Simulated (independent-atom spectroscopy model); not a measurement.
Simulated microprobe data: single-scattering Monte Carlo (8000 tracks, Dirac elastic cross sections, Joy-Luo stopping), k-ratios against notional pure-element standards, absorption on the way out, no fluorescence or Coster-Kronig feeding. H to Be give no line.

**Question.** At 25 keV and take-off angle 40° a compound of density 6.839 g/cm³ gives the k-ratios Mn Kα 0.834, Si Kα 0.0782. It holds only these elements. What is its simplest formula?

**Answer.** The composition follows by iterating the matrix correction: Mn₃Si, with mass fractions Mn 85.4 %, Si 14.6 %. The matrix corrections, mass fraction over k-ratio, are Mn 1.02, Si 1.86; the escaping fractions of the generated X-rays are Mn 0.95, Si 0.38.

Run: 1.3 s of CPU time on 1 thread of Intel(R) Xeon(R) Processor @ 2.60GHz (shared host), peak memory 0.87 GiB. The time includes the standards where they had not yet been cached.
